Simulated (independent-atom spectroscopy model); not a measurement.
## Angle-resolved photoemission from 4.1 nm MgO on SrTiO₃

Calculated: angle-resolved photoelectron peak ratio of a uniform film on a substrate, with effective attenuation lengths from TPP-2M inelastic mean free paths (nominal band gaps) corrected for elastic scattering by the single-scattering albedo, Dirac-Hartree-Slater cross sections, magic-angle geometry in the dipole approximation. Angles are from the surface normal. Film MgO (3.19 g/cm³) on SrTiO₃ (5.12 g/cm³), photon energy 1253.6 eV, peaks Mg 2s (film) and Ti 2p3/2 (substrate).

Attenuation lengths: 2.51 nm for the film peak in the film, 1.82 nm for the substrate peak in the film and 1.37 nm in the substrate.

The ratio is R = R∞·[1 − exp(−d/(L_f cos θ))]/exp(−d/(L_s cos θ)), with L_f and L_s the first two lengths and R∞ = 0.5428 the ratio of the bulk signals, which holds the third.

```
emission angle (°)  film/substrate ratio
                 0                  4.14
                10                  4.32
                20                  4.90
                30                  6.19
                40                  9.02
                45                  11.8
                50                  16.6
                55                  25.9
```
